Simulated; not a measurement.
## KCrN3: settings compared

Launch command:

```bash
dft run input.yaml --threads 1 --pin off --max-ram 2560MiB --backend cpu --events-out ev --progress --plain --runs-dir out
```

input.yaml:

```yaml
crystal:
  lattice:
    - [-0.369478, 5.735217, 0.0]
    - [2.684504, 2.867608, 4.223019]
    - [2.684504, 2.867608, -4.223019]
  atoms:
    - { symbol: "N", position: [0.963, 0.239, 0.239] }
    - { symbol: "N", position: [0.037, 0.761, 0.761] }
    - { symbol: "N", position: [0.5, 0.2305, 0.7695] }
    - { symbol: "N", position: [0.5, 0.7695, 0.2305] }
    - { symbol: "N", position: [0.442, 0.278, 0.278] }
    - { symbol: "N", position: [0.558, 0.722, 0.722] }
    - { symbol: Cr, position: [0.5, 0.5, 0.5] }
    - { symbol: K, position: [0.0, 0.2516, 0.7484] }
    - { symbol: K, position: [0.0, 0.7484, 0.2516] }
    - { symbol: Cr, position: [0.5, 0.0, 0.0] }
  symmetry: { tolerance: 0.0003 }
kpoints:
  mp_grid: { grid: [4, 4, 4], shift: [0, 0, 0] }
magnetization:
  spin_polarized: false
scf:
  occupations: { method: cold, width: 0.1056 }
hamiltonian:
  pseudopotentials: { kind: paw }
  xc: r2scan
basis:
  ecutwfc: 500
output:
  forces: true
  stress: true
  eigenvalues: true
  write_density: true
  write_potential: true
  elf: true
  volumetric_format: npy
```

Origin of the cell: a known structure type with other elements, at an estimated volume, so it need not be a known compound.

Output of this run (shortened):

```
Pseudopotentials: kind: paw
Pseudopotential: N, paw, valence charge 5, recommended cutoff 500 eV (meta_gga), N.paw
Pseudopotential: Cr, paw, valence charge 14, recommended cutoff 500 eV (meta_gga), Cr.paw
Pseudopotential: K, paw, valence charge 9, recommended cutoff 500 eV (meta_gga), K.paw
Functional definition: r2SCAN
  exchange = r2scan_x(k0 = k0, k1 = k1, a1 = a1)
  correlation = r2scan_c
Crystal: 10 atoms, lattice volume = 138.986 Å³
Basis set: ecut = 500 eV, 3547 PW (Γ), exchange–correlation on 180×180×180 points (64 copies of the dense FFT grid, shifted against one another)
Bands: 48, of which v1, the nominal top of the filled ones, is band 38 counted from 1 (37 counted from 0)
Symmetry: 4 space group operations
[… 11 lines left out …]
Initial density: superposition of atomic densities (neutral atoms: chi_scale 0, normalization atom), corrected by the library's trained network
Functional: x = r2scan, c = r2scan; τ floored in thin density (d = 2e-4 eV/Å³)
SCF iter   1: F=—  HF=-12150.566521 eV  Δρ=3.40e-2  dr2=2.17e0  dr2_τ=3.01e-1
SCF iter   2: F=—  HF=-12151.425631 eV  S|Δr|=    0.00e0  Δρ=1.02e-1  dr2=1.67e1  dr2_τ=7.28e-1  defer=32  recentre
SCF iter   3: F=—  HF=-12150.512745 eV  S|Δr|=    0.00e0  Δρ=9.00e-3  dr2=1.32e-1  dr2_τ=2.70e-3  defer=33
SCF iter   4: F=—  HF=-12150.504573 eV  S|Δr|=    0.00e0  Δρ=5.59e-3  dr2=3.71e-2  dr2_τ=3.00e-3  defer=31
SCF iter   5: F=—  HF=-12150.506432 eV  S|Δr|=    0.00e0  Δρ=5.92e-3  dr2=6.28e-2  dr2_τ=2.85e-3  defer=31
[… 5 lines left out …]
SCF iter  11: F=—  HF=-12150.503550 eV  S|Δr|=    0.00e0  Δρ=1.72e-5  dr2=5.96e-7  dr2_τ=2.61e-8  defer=31
SCF iter  12: F=—  HF=-12150.503550 eV  S|Δr|=    0.00e0  Δρ=1.91e-5  dr2=8.12e-7  dr2_τ=3.41e-8  defer=31
SCF iter  13: F=—  HF=-12150.503550 eV  S|Δr|=    0.00e0  Δρ=2.17e-5  dr2=9.10e-7  dr2_τ=6.54e-8  defer=31
SCF iter  14: F=—  HF=-12150.503550 eV  S|Δr|=    0.00e0  Δρ=1.25e-5  dr2=3.05e-7  dr2_τ=1.09e-8  defer=31
SCF iter  15: F=-12150.503550 eV  HF=-12150.503550 eV  S|Δr|=    0.00e0  Δρ=3.78e-6  dr2=1.99e-8  dr2_τ=8.38e-10
SCF 1 converged in 15 iterations: F = -12150.503550 eV  dr2 = 1.99e-8
SCF converged after 15 iterations
Stability not checked: this state was not tested for a lower state beside it, because cold or Methfessel-Paxton smearing, or corrected tetrahedra, fill the levels in a way that the test cannot read (fill_not_monotonic; […]
Free energy (F): -12150.503550 eV
Harris-Foulkes:  -12150.503550 eV  (|F-HF|=1.10e-8)
Internal energy: -12150.510233 eV  (E = F + TS)
E sigma→0 (E₀):  -12150.505778 eV
Entropy (-TS):   0.006684 eV (0.668 meV/atom)
Fermi energy:    6.204646 eV
--- Per-component energies (eV) ---
  E_band       = -868.647930
  E_kinetic    = 1917.439140
  E_local      = -5994.431224  (includes V_loc(G=0)·N_el)
  E_nonlocal   = 445.362558
  E_hartree    = 2287.597888
  E_xc         = -882.334594
  E_vxc        = -1255.085613  (∫ρ·V_xc dr)
  E_paw        = -4735.281113  (= ΣΔE_a)
  E_vpaw       = -633.989471  (= ΣTr[D̂ρ^β])
  E_aug_tail   = 0.000571  (compensation charges beyond the density's cutoff)
  E_vtau       = 76.853110  (kinetic-family band-sum trace: ∫τ·v_τ [+ j·A + Jᵃ·Aᵃ] dr)
  E_ewald      = -5187.749047
  E_core_change = -1.114412  (= ΣΔE_core)
  E_smearing   = 0.006684  (= −TS)
  Σ components = -12150.503550   (vs F -12150.503550, Δ=0.00e0)
--- Forces (eV/Å), atoms counted from 1 ---
[… 5 lines left out …]
  atom   6  N      0.703894    -0.724988     0.000000
  atom   7  Cr     0.000000     0.000000     0.000000
  atom   8  K     -0.000000    -0.000000     0.039542
  atom   9  K      0.000000     0.000000    -0.039542
  atom  10  Cr     0.000000     0.000000     0.000000
  max |Σ_I F_I| component: 0.0 eV/Å
--- Stress (GPa, compression-positive) ---
      -23.377219       1.102086       0.000000
        1.102087     -21.568695       0.000000
        0.000000       0.000000     -23.076457
  P = ⅓ Tr σ = -22.6741 GPa (-226.741 kbar)
```

The same input was run again with these changes:

1. `scf.initial_density.chi_scale` default → 0.1; `crystal.symmetry` { tolerance: 0.0003 } → { detect: false }
2. `scf.occupations.method` cold → methfessel_paxton; `scf.occupations.width` 0.1056 → 0.2; `accuracy` default → medium
3. `scf.eigensolver.kind` default → davidson; `hamiltonian.xc` r2scan → pbesol; `accuracy` default → medium
4. `crystal.lattice` scaled; `scf.max_iter` default → 60

```tsv
run	end	SCF iterations	P (GPa)	max force component (eV/Å)	moment (μB)	ΔE(σ→0) (meV/atom)
base	converged	15	-22.67	1.386	–	0
1	converged	21	-22.67	1.386	–	0.00
2	converged	14	-22.63	1.404	–	-0.10
3	converged	8	-23.54	1.283	–	–
4	converged	11	211.06	7.438	–	–
```

Energies are compared only where functional, datasets, charge and starting cell are the same.

Not properties of the system: run 4 (a lattice far too small).

Caveats of the base run: no spin polarisation, so a magnetic state may lie lower; the k mesh is coarse if the cell is a metal.

Run 2: wide smearing.

The base run took 41 s on 1 thread of Arm Neoverse V1 (shared host), peak memory 0.85 GiB, from the program's own first density.
